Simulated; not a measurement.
GeI$_{2}$ (CdI2 type, space group No. 164) under volume change, plane-wave PAW LDA, shape and atoms relaxed at each volume.

| V (Å³/atom) | E − E(relaxed) (meV/atom) | P (GPa) | gap on the k-mesh (eV) |
|---|---|---|---|
| 30.020 | 22.5 | 2.76 | 1.50 |
| 31.010 | ___ | ___ | ___ |
| 32.000 | ___ | ___ | ___ |
| 32.989 | 0.0 | 0.00 | 1.73 |
| 33.979 | 1.6 | -0.52 | 1.80 |
| 34.969 | 5.8 | -0.82 | 1.83 |
| 35.958 | 11.4 | -0.99 | 1.84 |

What belongs in the gaps?


- 32.000, E − E(relaxed) (meV/atom): 2.1
- 32.000, P (GPa): 0.70
- 32.000, gap on the k-mesh (eV): 1.65
- 31.010, E − E(relaxed) (meV/atom): 9.1
- 31.010, P (GPa): 1.60
- 31.010, gap on the k-mesh (eV): 1.58

What does a third-order Birch–Murnaghan fit give for V₀, B₀ and B′?

V₀ = 33.00 Å³/atom, B₀ = 18.8 GPa, B′ = 10.0.

Roughly how does the gap respond to pressure, averaged over this range of volumes?

A straight line through all seven volumes gives dE_g/d ln V ≈ 2.0 eV, so dE_g/dP ≈ −(dE_g/d ln V)/B₀ ≈ -100 meV/GPa (for the gap sampled on this mesh). The slope right around equilibrium is steeper, since the gap levels off at the largest volumes.

Space group P-3m1 (CdI2 type). The workflow started from an entry of the Crystallography Open Database (COD), which files this formula under 2 space groups. Whether it is the stable phase at ambient conditions was not checked. Symmetry was held in the LDA relaxation; its stability against distortions is not shown here. A crystal of weakly bound layers computed without a dispersion correction: the cell and the soft elastic constants depend strongly on that. Spin–orbit coupling is left out wherever it is not named.

Potentials: the later of the program's two PAW sets.
